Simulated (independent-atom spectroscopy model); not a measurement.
## Data sheet for GdSnPd from an independent-atom model

Density 9.587 g/cm³ (from a cell in the Crystallography Open Database); formula mass 382 g/mol; mass fractions Gd 41.1 %, Sn 31.0 %, Pd 27.8 %.

**Photon attenuation.** Mixture-rule values, computed from tabulated elemental coefficients (Elam et al. 2002): photoabsorption, coherent and incoherent scattering.

```
hν (keV)  μ/ρ (cm²/g)  half-value layer (mm)  photo (%)  coherent (%)  incoherent (%)
      10        184.6                0.00392       98.4           1.6             0.0
    12.2        109.0                0.00663       97.7           2.2             0.1
   17.48        41.99                 0.0172       96.0           3.8             0.2
      30        28.54                 0.0253       96.9           2.8             0.3
    65.1        6.754                  0.107       94.8           3.5             1.6
     150       0.7839                  0.922       79.7           7.1            13.2
     182       0.5004                   1.44       72.3           7.8            19.9
     511      0.09929                   7.28       22.7           5.5            71.7
   661.7      0.07946                   9.10       15.3           4.2            80.5
```

**X-ray optical constants.** With n = 1 − δ + iβ, δ and β are computed by summing Henke factors over the formula unit; they are rough near edges. The attenuation length counts photoabsorption alone, and no critical angle is given where β exceeds 0.3 δ.

| hν (eV) | δ | β | attenuation length (μm) | critical angle (°) |
| --- | --- | --- | --- | --- |
| 52.3 | 6.033e-02 | 1.364e-01 | 0.0138 | – |
| 455 | 2.588e-03 | 2.060e-03 | 0.105 | – |
| 524.9 | 1.870e-03 | 2.195e-03 | 0.0856 | – |
| 1486.7 | 5.833e-04 | 2.605e-04 | 0.255 | – |
| 2984.3 | 1.617e-04 | 2.846e-05 | 1.16 | 1.03 |
| 6570 | 3.653e-05 | 4.365e-06 | 3.44 | 0.490 |
| 7690 | 2.646e-05 | 3.625e-06 | 3.54 | 0.417 |
| 8047.8 | 2.425e-05 | 3.657e-06 | 3.35 | 0.399 |
| 12398.4 | 1.078e-05 | 8.175e-07 | 9.73 | 0.266 |

The total electron density is 2.42 per Å³.

**Electron-excited X-ray lines.** Simulated for a thin foil from relativistic binary-encounter-Bethe cross sections with tabulated yields, Coster-Kronig feeding and branching; no absorption or detector response. Only a fixed set of main lines is modelled (Kα, Kβ; from Sc Lℓ, Lη, Lα, Lβ1-4,6,15, Lγ1-3; from Gd Mα and Mβ, which are rough), and Siegbahn partners within 80 eV are merged at their weighted mean. Lines under 0.5 % are left out.

Conditions: 80 keV beam, spectrum up to 20 keV.

```tsv
energy (keV)	assignment	relative intensity
1.185	Gd Mα1,2	55.8
1.217	Gd Mβ	22.2
2.503	Pd Lℓ	3.7
2.660	Pd Lη	1.1
2.838	Pd Lα1,2	100.0
2.990	Pd Lβ1	37.0
3.045	Sn Lℓ	3.4
3.062	Pd Lβ3,4	8.5
3.087	Pd Lβ6	0.69
3.172	Pd Lβ2,15	8.1
3.272	Sn Lη	1.1
3.329	Pd Lγ1	3.1
3.443	Sn Lα1,2	91.7
3.553	Pd Lγ2,3	1.5
3.663	Sn Lβ1	38.6
3.734	Sn Lβ3,4	16.0
3.792	Sn Lβ6	0.69
3.905	Sn Lβ2,15	10.9
4.132	Sn Lγ1	4.7
4.376	Sn Lγ2,3	3.2
5.362	Gd Lℓ	3.4
6.050	Gd Lη	0.98
6.054	Gd Lα1,2	81.9
6.687	Gd Lβ4	6.9
6.713	Gd Lβ1	36.2
6.832	Gd Lβ3	9.9
6.867	Gd Lβ6	0.79
7.102	Gd Lβ2,15	13.9
7.790	Gd Lγ1	6.3
8.098	Gd Lγ2,3	4.1
```
